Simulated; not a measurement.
# La₃Si₂F and its competing phases

Theory: DFT PBE, scalar-relativistic, plane waves, PAW. All cells share a 420 eV cutoff and Γ-centred k meshes spaced at most about 0.3 Å⁻¹ (about 0.25 or finer for metals, 2π included). No spin polarisation.

The zero of energy is the elements' standard structures at the same level (F₂ as a molecule); no fitted shifts are applied.

Temperature and zero-point effects are left out.

The competitors are the elements and 7 reference phases of this chemical system (from databases or known types: La5Si3, La5Si4, LaF2, LaF3, LaSi, LaSi2, SiF4), relaxed at the same level; other known phases may be missing.

The candidate was reached from: Eu2H3Br type (P-3m1).

```cif
data_structure
_symmetry_space_group_name_H-M 'P-3m1'
_symmetry_Int_Tables_number 164
_cell_length_a 4.3355
_cell_length_b 4.3355
_cell_length_c 9.7434
_cell_angle_alpha 90.000
_cell_angle_beta 90.000
_cell_angle_gamma 120.000
_cell_volume 158.61
loop_
_atom_site_label
_atom_site_type_symbol
_atom_site_symmetry_multiplicity
_atom_site_Wyckoff_symbol
_atom_site_fract_x
_atom_site_fract_y
_atom_site_fract_z
_atom_site_occupancy
La1 La 2 d 0.66667 0.33333 0.14737 1
La2 La 1 b 0.00000 0.00000 0.50000 1
Si1 Si 2 d 0.66667 0.33333 0.69139 1
F1 F 1 a 0.00000 0.00000 0.00000 1
```

Question: Into what would it decompose?

Answer: Its formation energy is -1.239 eV/atom. The lowest competing mixture at this composition is this:

```json
{"phase": "LaF3", "space group": "P-3c1 (No. 165)", "source": "Materials Project", "share of atoms": "0.2222", "ΔE_f (eV/atom)": "-4.139"}
{"phase": "LaSi", "space group": "Cmcm (No. 63)", "source": "Materials Project", "share of atoms": "0.3333", "ΔE_f (eV/atom)": "-0.750"}
{"phase": "La5Si3", "space group": "I4/mcm (No. 140)", "source": "Materials Project", "share of atoms": "0.4444", "ΔE_f (eV/atom)": "-0.602"}
```

The mixture lies at -1.437 eV/atom, and the candidate lies 198 meV/atom above it (199 meV/atom from unrounded values). The candidate matches no cell in the subsets of the Crystallography Open Database and the Materials Project at hand. It is metastable at best. Whether it is a true minimum wasn't tested by phonons.
